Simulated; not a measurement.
AlZnH4O2F5 — electrostatic potentials at the F nuclei

Cell: a computed structure from the Materials Project (it need not be an observed phase), taken as it stands.

Space group Imma (No. 74); a = 7.2865, b = 10.6072, c = 6.4944 Å.

| site | Wyckoff | site symmetry | x | y | z |
| --- | --- | --- | --- | --- | --- |
| Al | 4c | .2/m. | 0.2500 | 0.2500 | 0.2500 |
| Zn | 4b | 2/m.. | 0.5000 | 0.0000 | 0.0000 |
| H | 16j | 1 | 0.3916 | 0.4096 | 0.6247 |
| O | 8h | m.. | 0.5000 | 0.4304 | 0.7085 |
| F17 | 16j | 1 | 0.2833 | 0.1283 | 0.0555 |
| F18 | 4e | mm2 | 0.5000 | 0.2500 | 0.3079 |

One atom of each set is listed; the run and its k-mesh use a cell of 26 atoms with edges of 7.21, 7.21, 7.21 Å.

All values are calculated (DFT, PBE, plane waves and PAW, scalar-relativistic, 420 eV cutoff, Γ-centred 4×4×4 k-points, Fermi–Dirac smearing 0.02 eV), not measured.

The potential at a nucleus is that of all electrons and the other nuclei. A higher potential binds the core electrons more strongly, so differences between sites of one element are the initial-state part of core-level shifts.

**Question.** Rank the F sites by the potential at the nucleus, lowest first, and give each against the lowest.
A. F17: 1 Al at 1.82 Å, 1 Zn at 2.12 Å; also 2 H at 1.78–2.68 Å
B. F18: 2 Al at 1.86 Å, angle 157°; also 2 Zn at 3.32 Å

**Answer.** A (0.00 V), B (0.37 V).

Run time: the run behind this (26 atoms in its input) took 36 s (wall time) on one thread of Arm Neoverse V2. The command was `dft run input.yaml --threads 1 --pin off --max-ram 2560MiB --backend cpu --events-out ev --progress --plain --runs-dir out`. The host was shared, and the program was a development build.
